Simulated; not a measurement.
**CmI (space group P6_3/mmc, from a cell of LaI)**

Method: PBEsol, scalar-relativistic; collinear spin; PAW, 420 eV, 10×10×4 k-mesh, Gaussian smearing of 0.05 eV. The datasets are the program's generated set soft_2.

```
CELL_PARAMETERS angstrom
3.73950 0.00000 0.00000
-1.86975 3.23850 0.00000
0.00000 0.00000 9.44092
ATOMIC_POSITIONS crystal
Cm 0.00000 0.00000 0.00000
Cm 0.00000 0.00000 0.50000
I 0.33333 0.66667 0.25000
I 0.66667 0.33333 0.75000
```

The structure was built from a prototype; whether the compound forms in it isn't claimed.

Magnetic state: ferromagnetic, site spin moments Cm 6.71 μB.

The run above is the reference. The same cell was run again with other input settings; several of them aren't fit for production, so the rows show the settings' effect and aren't properties of the material.

```tsv
keys changed	outcome	ΔE (meV/atom)	P (GPa)	gap on the mesh (eV)	cell moment (μB)	largest force component (eV/Å)	SCF iterations	rough core-seconds	new warnings
none (reference)	converged	0.0	0.0	metal	14.03	0.000	–	–	–
basis.ecutwfc: 420 → "29.4 Ry"; scf.occupations.method: "gaussian" → "methfessel_paxton"	converged	1.0	0.0	metal	14.03	0.000	14	27	cutoff below recommended
scf.lower_state_search: "standard"	converged	0.0	0.0	metal	14.03	0.000	12	30	–
```

ΔE is the energy with the smearing extrapolated to zero. It is left out where the change alters the Hamiltonian or the spin treatment. The varied runs start from atomic densities (corrected by the program's trained start where that serves), with the default search for lower states unless a row changes it, while the reference went on from a saved state, so a magnet may end in another state whatever the setting.

(1) What happens with these changes: kpoints.mp_grid.grid: [10, 10, 4] → [5, 5, 2]; scf.occupations.method: "gaussian" → "fermi_dirac"; scf.occupations.width: 0.05 → 0.005?

Answer:

(1) outcome converged, ΔE (meV/atom) 16.3, P (GPa) 0.3, gap on the mesh (eV) 0.08, cell moment (μB) 14.00, largest force component (eV/Å) 0.000, SCF iterations 12, rough core-seconds 8.

Of the reference: Without a U the 5f levels of Cm lie too near the Fermi level, so their share of the states there, and what hangs on it, is overstated. These numbers lack spin–orbit coupling. The run wasn't fully tested for a lower electronic state. Site moments are of spin, integrated over atomic spheres. Only parallel moments were tried, so the real magnetic order may be another.

Hardware used for the timed runs behind this: 4 threads of Intel Xeon 6975P-C (Granite Rapids). The hosts were shared, and the program was a development build.
